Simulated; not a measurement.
A starting guess for W:

```xyz
1
Lattice="-1.5775 1.5775 1.5775 1.5775 -1.5775 1.5775 1.5775 1.5775 -1.5775" Properties=species:S:1:pos:R:3 pbc="T T T"
W      0.0000     0.0000     0.0000
```

### Question
What pressure does plane-wave PAW PBE+D3(BJ) find here?

### Answer
1.6 GPa.

### Question
Cell and atoms are relaxed under the start's symmetry. What changes?

### Answer
The volume grows by 0.5 % and the energy changes by 0 meV/atom; space group Im-3m. Structure at the end of this first relaxation, on a 15×15×15 k-mesh:
```xyz
1
Lattice="-1.5801 1.5801 1.5801 1.5801 -1.5801 1.5801 1.5801 1.5801 -1.5801" Properties=species:S:1:pos:R:3 pbc="T T T"
W      0.0000     0.0000     0.0000
```

Symmetry was held in the PBE+D3(BJ) relaxation. No spin polarisation was allowed. The pairwise dispersion correction was not fitted to metals. Scalar-relativistic: spin–orbit coupling is off unless named, which matters more the heavier the elements.

Potentials: the later of the program's two PAW sets.
